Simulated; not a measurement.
BeCdO2:
```
CELL_PARAMETERS angstrom
      3.08657     0.00000     0.00000
     -1.54329     2.67305     0.00000
      0.00000     0.00000     5.48209
ATOMIC_POSITIONS crystal
  Cd 0.33333 0.66667 0.02636
  O  0.33333 0.66667 0.42097
  Be 0.66667 0.33333 0.51945
  O  0.66667 0.33333 0.80323
```

DFT-PBE with PAW potentials gives a gap of 0.82 eV without spin–orbit coupling, maximum at Γ, minimum at Γ.

Question: What happens when spin–orbit coupling is switched on?

Answer: The gap stays essentially unchanged, at 0.82 eV; the maximum stays at Γ to within numerical noise, and the minimum stays at Γ.

Space group P3m1. The start of the workflow was typed in or built on a structure type; neither database checked (COD, Materials Project) lists it. Whether it is the stable phase at ambient conditions was not checked. Symmetry was held in the PBE relaxation; whether a distortion lowers the energy is not shown.

Potentials: the earlier of the program's two PAW sets.
